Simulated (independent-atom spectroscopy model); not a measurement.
**ThTa₂O₇: electron-excited X-ray lines**

Material: ThTa₂O₇, density 9.356 g/cm³ (from a DFT-relaxed cell). Calculated thin-foil intensities (RBEB ionisation, xraylib yields and rates) for an ideal detector. Only a fixed set of main lines is modelled (Kα, Kβ; from Sc Lℓ, Lη, Lα, Lβ1-4,6,15, Lγ1-3; from Gd Mα and Mβ, which are rough), and Siegbahn partners within 80 eV are merged at their weighted mean. Lines under 0.5 % are left out.

Conditions: 60 keV beam, spectrum up to 20 keV.

```
energy (keV)  assignment  relative intensity
       0.525     O Kα1,2               100.0
       1.709    Ta Mα1,2                89.1
       1.766       Ta Mβ                27.8
       2.996    Th Mα1,2                43.2
       3.147       Th Mβ                25.1
       7.173       Ta Lℓ                 1.7
       8.140    Ta Lα1,2                36.7
       9.213      Ta Lβ4                 2.8
       9.343      Ta Lβ1                14.9
       9.488      Ta Lβ3                 3.5
       9.651   Ta Lβ2,15                 6.4
      10.895      Ta Lγ1                 2.7
      11.118       Th Lℓ                0.81
      11.251    Ta Lγ2,3                 1.6
      12.809      Th Lα2                 1.4
      12.968      Th Lα1                12.1
      15.619   Th Lβ2,15                 2.8
      15.641      Th Lβ4                0.53
      16.202      Th Lβ1                 4.0
      18.980      Th Lγ1                0.88
```
